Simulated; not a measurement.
A generated cell, not matched to a known phase here, of NaSF: P4/nmm, origin choice 1 (No. 129), tP6; a = 3.6463 Å, b = 3.6463 Å, c = 8.1154 Å, α = 90.00°, β = 90.00°, γ = 90.00°; Na 2c (0.500, 0.000, 0.132); S 2c (0.000, 0.500, 0.497); F 2a (0.000, 0.000, 0.000). These are r2SCAN (plane waves to 500 eV, PAW, scalar-relativistic) values and carry that method's errors. Element references, the lowest calculated here: Na (P6₃/mmc, not the ambient form), S (Fddd), F (R-3m, a generated molecular cell); gases are represented by their molecular solids.

Problem. What formation energy of this P4/nmm form of NaSF from the elements does r2SCAN give?

Solution. -1.39 eV/atom.

Problem. How does this cell stand against the other phases calculated?

Solution. It lies 0.56 eV/atom above their hull: NaSF → NaF + S (S Fddd, NaF Fm-3m) releases that much. A lower structure of this composition may exist.

This is the hull of the energies calculated here, no anion corrections; phases that were not calculated are missing from it. Values are rounded to 0.01 eV/atom. Not shown to be the ambient phase of their composition (a lower form may be missing, and a cell relaxed within its start's symmetry can be a saddle point): NaSF (P4/nmm). Spin states reached: ferromagnetic, non-magnetic; non-magnetic ones ran without spin or lost their moments; spin orders were not searched systematically.
